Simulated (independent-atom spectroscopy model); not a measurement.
Neutron scattering length density of CaCu₂O₃

Material: CaCu₂O₃, density 5.087 g/cm³ (from a cell in the Crystallography Open Database). Computed from tabulated neutron scattering lengths and cross sections; absorption goes as the wavelength, and magnetic scattering is left out.

Wavelength 2.5 Å.

| Property | Result |
| --- | --- |
| Scattering length density | 5.35 × 10⁻⁶ Å⁻² |
| Critical q | 0.0164 Å⁻¹ |
| Absorption coefficient | 0.158 cm⁻¹ |
| Incoherent coefficient | 0.0164 cm⁻¹ |
| N × coherent cross section (no crystal structure) | 0.433 cm⁻¹ |
| 1/e length, absorption and incoherent | 57.3 mm |
| X-ray scattering length density at Cu Kα (rₑNΣf₁, Henke) | 39.6 × 10⁻⁶ Å⁻² |
